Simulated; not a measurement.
Values for one crystal, relaxed and computed with an electronic-structure code at the r²SCAN level (PAW); other levels are named.

* **Volume per atom**: 25.84 Å³
* **Electronic character**: metallic (no gap)
* **Density of states at the Fermi level**: 0.77 states/eV per atom (mean over ±0.08 eV)
* **Formation energy from the elements (no fitted shifts)**: -0.27 eV/atom

### Question
Pick the material that matches.
A. ErCu, CsCl type
B. Zn13Co, C2/m (Pearson symbol mS28)
C. EuZn, CsCl type
D. GdZn, CsCl type

### Answer
C, EuZn, CsCl type

Space group Pm-3m (CsCl type). The workflow started from an entry of the Crystallography Open Database (COD). Its standing as an ambient phase is unchecked. The cell was relaxed with r²SCAN under the symmetry of its start, as lowered by the spin order; whether a distortion lowers the energy is not shown. Magnetic state: antiferromagnetic, chosen from 3 collinear starts compared on coarse meshes (ties went to the first, and starts can fall back to one state), not a proven ground state. Caveat: open 4f shells can settle in a state that is not the lowest. Other orbital occupations within this spin state were not tried. No Hubbard U is applied. The references are the lowest solids computed at this level, not always the standard phases. Spin–orbit coupling is left out wherever it is not named.

Potentials: the later of the program's two PAW sets.
